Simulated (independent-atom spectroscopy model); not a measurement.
X-ray reflectivity of BaTiO₃ / Sn / InP

Calculated: specular X-ray reflectivity by Parratt recursion with Névot-Croce roughness and Henke factors; no beam divergence or background; θ is the grazing angle of incidence, not 2θ. Photon energy 8047.8 eV; layers from the top.

| layer | density (g/cm³) | thickness (nm) | roughness of its top (nm) |
| --- | --- | --- | --- |
| BaTiO₃ | 5.62 | 2.86 | 0.47 |
| Sn | 6.42 | 3.22 | 0.95 |
| InP | 4.81 | substrate | 0.58 |

(θ (°), log₁₀ R): (0.100, -0.03), (0.150, -0.05), (0.200, -0.07), (0.250, -0.12), (0.300, -0.31), (0.350, -0.75), (0.400, -1.05), (0.450, -1.32), (0.500, -1.57), (0.550, -1.84), (0.600, -2.11), (0.650, -2.39), (0.700, -2.68), (0.750, -2.95), (0.800, -3.15), (0.850, -3.25), (0.900, -3.27), (0.950, -3.27), (1.000, -3.29), (1.050, -3.32), (1.100, -3.38), (1.150, -3.47), (1.200, -3.58), (1.250, -3.71), (1.300, -3.86), (1.350, -4.03), (1.400, -4.19), (1.450, -4.33), (1.500, -4.44), (1.550, -4.51), (1.600, -4.54), (1.650, -4.56), (1.700, -4.58), (1.750, -4.62), (1.800, -4.67), (1.850, -4.75), (1.900, -4.84), (1.950, -4.96), (2.000, -5.09), (2.050, -5.23), (2.100, -5.37), (2.150, -5.49), (2.200, -5.60), (2.250, -5.67), (2.300, -5.72), (2.350, -5.75), (2.400, -5.79), (2.450, -5.83), (2.500, -5.88), (2.550, -5.96)

The reflectivity stays below one half from 0.3° on. Away from its ends the grid shows no minima deeper than 0.02 in log₁₀ R, and log₁₀ R is -6.0 at 2.55°.
